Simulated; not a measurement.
## ThPb3 in the TiAl3-type structure

Method: LDA, scalar-relativistic; no spin polarisation; PAW, 420 eV, 10×10×10 k-mesh, Gaussian smearing of 0.05 eV. The datasets are the program's generated set soft_2.

```
Th Pb
1.0
    -2.29836    2.29836    5.29647
     2.29836   -2.29836    5.29647
     2.29836    2.29836   -5.29647
Th Pb
1 3
Cartesian
  0.0000 0.0000 0.0000
  0.0000 0.0000 5.2965
  0.0000 2.2984 2.6482
  2.2984 0.0000 2.6482
```

This is a trial structure; measured cells of the compound in the Crystallography Open Database are in space group Pm-3m.

The cell has space group I4/mmm (read at 0.01 Å). In it the stress is 0.02, 0.02, -0.05, 0.00, 0.00, 0.00 GPa and the largest force component 0.000 eV/Å. Each change below starts from this cell, without further relaxation. Stress is in GPa, positive in compression, in the order xx, yy, zz, yz, xz, xy; energies are counted from the cell above and are free energies with the smearing's entropy, which match forces and stress in a metal.

Question: One atom was moved along a Cartesian axis, and these forces appeared. Which atom, and about how far?
| atom | Fx (eV/Å) | Fy | Fz |
| --- | --- | --- | --- |
| Th1 | 0.000 | 0.000 | 0.165 |
| Pb2 | 0.000 | 0.000 | 0.099 |
| Pb3 | 0.000 | 0.000 | -0.224 |
| Pb4 | 0.000 | 0.000 | -0.041 |

Answer: Atom 3 (Pb) is moved by 0.08 Å along z; the energy changes by 8.9 meV per cell.

Question: What stress follows from an engineering strain of 1 % in xx, atoms carried along?

Answer: -0.89, -0.76, -0.53, 0.00, 0.00, 0.00 GPa; the energy changes by 3.1 meV per cell.
The change of the stress over the strain gives a clamped-atom stiffness of about 92 GPa for this component, a secant value that lies under the elastic constant in tension and over it in compression, by several per cent for each per cent of strain.
In a harmonic crystal the energy would rise by V(½Cε² − σ₀ε), with σ₀ the stress of the unstrained cell, = 3.0 meV, which matches.

Spin–orbit coupling, which matters for such heavy elements, is left out.

Time and hardware: 3 timed runs behind this (LDA single point; inputs of 4 atoms) needed 15 to 51 s of wall time each, on 4 threads (processor not recorded). The program was a development build.
